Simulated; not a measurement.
In plane-wave PAW r²SCAN, CdTe in the wurtzite structure (P6_3mc) relaxes to a = 4.632 Å, c = 7.595 Å. Cd has 4 nearest neighbours from 2.84 Å (tetrahedral); Te has 4 nearest neighbours from 2.84 Å (tetrahedral). Against the elements it lies at -0.57 eV/atom, with no fitted shifts.

The Kohn–Sham gap is 1.21 eV (direct). The valence maximum lies at Γ and the conduction minimum at Γ. The screened hybrid HSE06 puts the gap at 1.55 eV. Gap from r²SCAN with spin–orbit coupling: 0.95 eV. The electron mass is 0.086, 0.098, 0.098 mₑ (principal values).

The bulk modulus is 40.1 GPa. Bader charges are Cd +0.62, Te -0.62 e.

The workflow started from a Materials Project entry (that database holds measured and hypothetical structures alike); the Crystallography Open Database copy checked does not list it. It is not the phase usual at ambient conditions (space group No. 216). The cell was relaxed with r²SCAN under the symmetry of its start; its stability against distortions is not shown here. The references are the lowest solids computed at this level, not always the standard phases. Spin–orbit coupling is left out wherever it is not named.

Potentials: the later of the program's two PAW sets.
